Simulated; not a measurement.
Ti (hcp (Mg type), space group No. 194) at seven volumes, PBEsol (plane waves, PAW), shape and atoms relaxed at each. One row is withheld.

```
V (Å³/atom)  P (GPa)
-----------  -------
15.212         13.31
15.714          8.26
16.215          3.84
16.717          0.00
17.218         -3.36
17.720             ?
18.222         -8.83
```

### Question
Fit the shown pressures and predict the withheld one.

### Answer
P = (3/2)B₀(x^(7/2) − x^(5/2))[1 + (3/4)(B′ − 4)(x − 1)] with x = (V₀/V)^(2/3). Least squares on the six rows gives V₀ = 16.717 Å³/atom, B₀ = 119 GPa, B′ = 3.55. At V = 17.720, x = 0.9619 and P = -6.25 GPa. The run itself gave -6.28 GPa.

Space group P6_3/mmc (hcp (Mg type)). Symmetry was held in the PBEsol relaxation; of distortions, only those at the zone centre were tested. No spin polarisation was allowed.

Potentials: the earlier of the program's two PAW sets. The files were generated under PBE; for other functionals the program regenerates the frozen cores, and for LDA and PBEsol the local potential too.
